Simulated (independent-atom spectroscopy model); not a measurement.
## NiSbS: calculated X-ray and electron spectroscopy data

Density 6.838 g/cm³ (from a cell in the Crystallography Open Database); formula mass 213 g/mol; mass fractions Ni 27.6 %, Sb 57.3 %, S 15.1 %.

**Core-loss edges.** Calculated core-loss signals from Born partial cross sections, each subshell integrated from its own tabulated edge; fine structure, white lines and giant resonances are missing. Listed are K, p, d and f edges from 35 to 3200 eV; where a pair is split by more than 0.35 of the window only the lower edge is given, and overlap of windows is ignored.

Conditions: 300 keV beam, collection semi-angle 20 mrad, window 100 eV.

```
edge (eV)  assignment  relative intensity  cross section (b)
       66     Ni M2,3                63.2              27800
       96     Sb N2,3                54.7              24000
      162      S L2,3               100.0              43900
      528     Sb M4,5                25.1              11000
      766       Sb M3                 1.9                814
      853     Ni L2,3                 4.4               1930
     2472         S K                0.10               45.4
```

**X-ray optical constants.** Calculated from Henke scattering factors for independent atoms, n = 1 − δ + iβ; rough below about 100 eV and near edges. The attenuation length counts photoabsorption alone, and no critical angle is given where β exceeds 0.3 δ.

```
hν (eV)          δ          β  attenuation length (μm)  critical angle (°)
    277  7.657e-03  4.106e-03                   0.0868                   –
  392.4  4.072e-03  1.647e-03                    0.153                   –
    562  1.842e-03  1.927e-03                   0.0911                   –
  676.8  1.735e-03  1.031e-03                    0.141                   –
 1253.6  7.153e-04  2.677e-04                    0.294                   –
   1740  3.903e-04  8.821e-05                    0.643                1.60
   1760  3.817e-04  8.480e-05                    0.661                1.58
   1920  3.212e-04  6.274e-05                    0.819                1.45
12398.4  8.273e-06  4.339e-07                     18.3               0.233
  18800  3.580e-06  9.044e-08                     58.0               0.153
```

The total electron density is 1.84 per Å³.

**Photoelectron survey.** Peak areas are calculated for a homogeneous solid (computed cross sections, dipole angular factors, TPP-2M paths, tabulated binding energies of the elements, no chemical shifts). The TPP-2M gap parameter is set to 0, which shortens the paths if the solid is an insulator. At this photon energy non-dipole terms are ignored and TPP-2M is extrapolated. Listed are full shells bound by more than 14 eV, with kinetic energy above 150 eV and area above 1 % of the strongest (a doublet is listed only if both partners pass the cuts on binding and kinetic energy, and then whole if its stronger partner passes 1 %); Auger lines and the 2s levels of N, O and F are left out, and shallow levels are bands in real solids.

Conditions: photon energy 9251.7 eV, 54.7° between source and analyser.

Peaks as binding energy (eV) (assignment, relative intensity): 66.2 (Ni 3p3/2, 1.2), 68.0 (Ni 3p1/2, 0.64), 95.6 (Sb 4p, 7.5), 110.8 (Ni 3s, 2.8), 153.2 (Sb 4s, 4.3), 230.9 (S 2s, 2.5), 528.2 (Sb 3d5/2, 5.9), 537.5 (Sb 3d3/2, 4.3), 766.4 (Sb 3p3/2, 24.1), 812.7 (Sb 3p1/2, 14.0), 852.7 (Ni 2p3/2, 8.3), 870.0 (Ni 2p1/2, 4.5), 940.0 (Sb 3s, 19.0), 1008.6 (Ni 2s, 18.0), 2472.0 (S 1s, 29.5), 4132.0 (Sb 2p3/2, 100.0), 4380.0 (Sb 2p1/2, 56.4), 4698.0 (Sb 2s, 56.5), 8333.0 (Ni 1s, 42.8).

**X-ray fluorescence.** Simulated primary fluorescence of a thick homogeneous sample (Sherman equation, xraylib cascade cross sections); no secondary enhancement or detector response. Only a fixed set of main lines is modelled (Kα, Kβ; from Sc Lℓ, Lη, Lα, Lβ1-4,6,15, Lγ1-3; from Gd Mα and Mβ, which are rough), and Siegbahn partners within 80 eV are merged at their weighted mean. Lines under 1 keV or 0.3 % are left out.

Conditions: 30 keV photons, incidence 90°, take-off 30° from the surface.

```csv
energy (keV),assignment,relative intensity,depth (μm)
2.307,"S Kα1,2",0.40,0.64
3.604,"Sb Lα1,2",5.0,1.5
3.844,Sb Lβ1,3.0,1.8
3.915,"Sb Lβ3,4",3.4,1.9
4.101,"Sb Lβ2,15",0.89,2.1
4.600,"Sb Lγ2,3",0.40,1.1
7.472,"Ni Kα1,2",100.0,3.4
8.265,"Ni Kβ1,3",17.6,4.4
```

The depth is the 1/e sampling depth of each line in this geometry.
